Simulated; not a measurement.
## Property card for two-dimensional ZnO

ZnO:
```
CELL_PARAMETERS angstrom
      3.38202     0.00000     0.00000
     -1.69101     2.92892     0.00000
      0.00000     0.00000    41.00000
ATOMIC_POSITIONS crystal
  Zn 0.33333 0.66667 0.41418
  O  0.66667 0.33333 0.41289
  O  0.33333 0.66667 0.47105
  Zn 0.66667 0.33333 0.47066
  Zn 0.33333 0.66667 0.52934
  O  0.66667 0.33333 0.52895
  O  0.33333 0.66667 0.58711
  Zn 0.66667 0.33333 0.58582
```
The layer is periodic in x and y and isolated along z.

Method: plane-wave PAW PBE. Lattice and atoms are relaxed at this level; other levels are named.

### Structure

```
Item                                         Value
-------------------------------------  -----------
In-plane lattice                       a = 3.382 Å
Distance between the outermost nuclei       7.14 Å
```

### Electronic structure

```
Item                                                                  Result
-------------------------------------------  -------------------------------
Band gap                                                    1.23 eV (direct)
Valence-band maximum                                                    at Γ
Conduction-band minimum                                                 at Γ
Ionisation potential (Kohn–Sham)                                     5.51 eV
Electron affinity (Kohn–Sham)                                        4.28 eV
Electron effective mass, in the valley at Γ                          0.19 mₑ
Hole effective mass, in the valley at Γ      band 1: 1.4 mₑ; band 2: 0.22 mₑ
```

Space group P-3m1. The layer was typed in or built on a layer type; whether it exists free-standing was not checked. The PBE relaxation kept the symmetry of its start; whether a distortion lowers the energy is not shown.

Potentials: the later of the program's two PAW sets.
